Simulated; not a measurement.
Data:

ErSb:
```xyz
2
Lattice="0.0000 3.0849 3.0849 3.0849 0.0000 3.0849 3.0849 3.0849 0.0000" Properties=species:S:1:pos:R:3 pbc="T T T"
Er     0.0000     0.0000     0.0000
Sb     3.0849     3.0849     3.0849
```
The run started spin-polarised and ended ferromagnetic.

This is the r²SCAN-relaxed structure.

All from r²SCAN in a plane-wave PAW code, unless another level is named. Give the electronic character.

metallic (no gap).

Predict the density of states at the Fermi level.

2.2 states/eV per atom (mean over ±0.08 eV). Flat minority-spin 4f bands lie just above the Fermi level in this run, so the value is sensitive to where r²SCAN puts them.

Space group Fm-3m (rock salt). The workflow started from a Materials Project entry (that database holds measured and hypothetical structures alike); the Crystallography Open Database files this formula in space group No. 225, but the cells were not matched. Its standing as an ambient phase is unchecked. The cell keeps a stress of up to 0.2 GPa. The cell was relaxed with r²SCAN under the symmetry of its start; its stability against distortions is not shown here. Spin order of the final state: ferromagnetic, the only order run, not a proven ground state. The cell computed holds one magnetic atom, so no antiferromagnetic order was within reach. The 4f shell is in the valence, and the state reached may lie above the lowest one. Its orbital occupation has lower than cubic symmetry; other occupations within this spin state were not tried. No Hubbard U is applied. Scalar-relativistic: spin–orbit coupling is off unless named, which matters more the heavier the elements.

Potentials: the later of the program's two PAW sets.
